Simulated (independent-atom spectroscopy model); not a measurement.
**Angle-resolved photoemission from 0.66 nm Ga₂O₃ on InP**

Model calculation of the angle-resolved photoelectron peak ratio of a uniform film on a substrate, with effective attenuation lengths from TPP-2M inelastic mean free paths (nominal band gaps) corrected for elastic scattering by the single-scattering albedo, Dirac-Hartree-Slater cross sections, magic-angle geometry in the dipole approximation. Angles are from the surface normal. Film Ga₂O₃ (5.61 g/cm³) on InP (4.81 g/cm³), photon energy 1486.7 eV, peaks Ga 2p3/2 (film) and In 3d5/2 (substrate).

Attenuation lengths: 0.728 nm for the film peak in the film, 1.67 nm for the substrate peak in the film and 1.98 nm in the substrate.

The ratio is R = R∞·[1 − exp(−d/(L_f cos θ))]/exp(−d/(L_s cos θ)), with L_f and L_s the first two lengths and R∞ = 1.086 the ratio of the bulk signals, which holds the third.

| emission angle (°) | film/substrate ratio |
| --- | --- |
| 0 | 0.961 |
| 10 | 0.976 |
| 20 | 1.02 |
| 30 | 1.11 |
| 40 | 1.26 |
| 45 | 1.37 |
| 50 | 1.52 |
| 55 | 1.72 |
